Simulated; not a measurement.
Task: Each is relaxed and computed with plane-wave PAW PBE+D3(BJ). Which is the only one with a gap?
A) AlP, P6_3/mmc (Al on 2c, P on 2d)
B) Si2MoN4, P6_3/mmc (Mo on 2c, N on 4f, Si on 4f, N on 4e)
C) Si2Ni, P6/mmm (Ni on 1a, Si on 2d)
D) Si12W, P6/mmm (W on 1a, Si on 12n)

Result: B, Si2MoN4, P6_3/mmc (Mo on 2c, N on 4f, Si on 4f, N on 4e). Si2MoN4: gap 1.72 eV (indirect); AlP: metal; Si2Ni: metal; Si12W: metal. Constructed cells (a structure type filled with these elements, in neither database checked): AlP, P6_3/mmc (Al on 2c, P on 2d); Si2Ni, P6/mmm (Ni on 1a, Si on 2d). Typed or built starts, not in the databases checked: Si2MoN4, P6_3/mmc (Mo on 2c, N on 4f, Si on 4f, N on 4e); Si12W, P6/mmm (W on 1a, Si on 12n). Not the usual ambient phase: AlP, P6_3/mmc (Al on 2c, P on 2d); Si2Ni, P6/mmm (Ni on 1a, Si on 2d). Began spin-polarised and lost the moments: Si2MoN4, P6_3/mmc (Mo on 2c, N on 4f, Si on 4f, N on 4e); Si2Ni, P6/mmm (Ni on 1a, Si on 2d). All cells were relaxed under the symmetry of their starts (and spin orders); stability against distortions was not tested throughout. Rows with no word on spin ran without spin polarisation. Spin–orbit coupling is left out wherever it is not named.

Potentials: the earlier of the program's two PAW sets.
